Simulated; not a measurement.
Here is the system:

Pd:
```
Pd
1.0
    2.56536     0.00000     0.00000
    0.00000     2.56536     0.00000
    0.00000     0.00000     2.56536
Pd
1
Direct
  0.00000   0.00000   0.00000
```

This is the PBEsol-relaxed structure.

Task: All from PBEsol (plane waves, PAW), unless another level is named. Predict the density of states at the Fermi level.

Result: 1.6 states/eV per atom (mean over ±0.08 eV).

Task: And the gap with spin–orbit coupling?

Result: none (metallic).

Space group Pm-3m (simple cubic). A made-up cell: these elements were put on the sites of a structure type; neither database checked (COD, Materials Project) lists it. It is not the phase usual at ambient conditions (space group No. 225). The cell was relaxed with PBEsol under the symmetry of its start. At this level the phase is mechanically unstable. The run is not spin-polarised. Spin–orbit coupling is left out wherever it is not named.

Potentials: the earlier of the program's two PAW sets. The files were generated under PBE; for other functionals the program regenerates the frozen cores, and for LDA and PBEsol the local potential too.
